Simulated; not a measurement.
Hg₃Te₂Br₂ in space group I2_13 (No. 199; Hg on 12b, Te on 8a, Br on 8a) under volume change, LDA in a plane-wave PAW code, shape and atoms relaxed at each volume.

| V (Å³/atom) | E − E(relaxed) (meV/atom) | P (GPa) | gap on the k-mesh (eV) |
|---|---|---|---|
| 26.906 | 17.8 | 2.37 | 1.09 |
| 27.793 | ___ | ___ | ___ |
| 28.680 | 1.8 | 0.64 | 1.35 |
| 29.567 | 0.0 | 0.00 | 1.52 |
| 30.454 | ___ | ___ | ___ |
| 31.341 | 6.3 | -1.06 | 1.73 |
| 32.228 | 13.6 | -1.56 | 1.70 |

Question: Some entries are withheld; supply them.

Answer: 
- 30.454, E − E(relaxed) (meV/atom): 1.6
- 30.454, P (GPa): -0.57
- 30.454, gap on the k-mesh (eV): 1.69
- 27.793, E − E(relaxed) (meV/atom): 7.4
- 27.793, P (GPa): 1.43
- 27.793, gap on the k-mesh (eV): 1.20

Question: What does a third-order Birch–Murnaghan fit give for V₀, B₀ and B′?

Answer: V₀ = 29.56 Å³/atom, B₀ = 20.9 GPa, B′ = 3.9.

The workflow started from a Materials Project entry (that database holds measured and hypothetical structures alike); the Crystallography Open Database files this formula in space group No. 199, but the cells were not matched. Its standing as an ambient phase is unchecked. The LDA relaxation kept the symmetry of its start; whether a distortion lowers the energy is not shown. Spin–orbit coupling is left out wherever it is not named.

Potentials: the later of the program's two PAW sets.
